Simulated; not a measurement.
Data:

ScPtN2:
```cif
data_N6Pt3Sc3
_chemical_formula_sum 'Sc3 Pt3 N6'
_space_group_name_H-M_alt 'R-3m :H'
_space_group_IT_number 166
_space_group_name_Hall '-R 3 2"'
_cell_length_a 3.19034
_cell_length_b 3.19034
_cell_length_c 17.95902
_cell_angle_alpha 90.000
_cell_angle_beta 90.000
_cell_angle_gamma 120.000
loop_
_atom_site_label
_atom_site_type_symbol
_atom_site_symmetry_multiplicity
_atom_site_Wyckoff_symbol
_atom_site_fract_x
_atom_site_fract_y
_atom_site_fract_z
_atom_site_occupancy
Sc1 Sc 3 b 0.00000 0.00000 0.50000 1
Pt1 Pt 3 a 0.00000 0.00000 0.00000 1
N1 N 6 c 0.00000 0.00000 0.10424 1
```
(The calculation used a cell of 4 atoms; values per cell refer to that cell.)

This is the PBEsol-relaxed structure.

### Question
All from the unnamed program at the PBEsol level (PAW), unless another level is named. Estimate the highest zone-centre frequency.

### Answer
801 cm⁻¹.

### Question
Give the bulk modulus (Birch–Murnaghan fit).

### Answer
118 GPa.

The start of the workflow was typed in or built on a structure type; neither database checked (COD, Materials Project) lists it. Its standing as an ambient phase is unchecked. The PBEsol relaxation kept the symmetry of its start; its stability against distortions is not shown here. The run is not spin-polarised. With an odd number of electrons in the cell and no spin polarisation, the count alone makes it a metal. As this level gives no gap, phonon frequencies hold no LO–TO term and depend on the k-mesh and smearing (Fermi–Dirac, 0.1 eV here). Spin–orbit coupling is left out wherever it is not named.

Potentials: the earlier of the program's two PAW sets. The files were generated under PBE; for other functionals the program regenerates the frozen cores, and for LDA and PBEsol the local potential too.
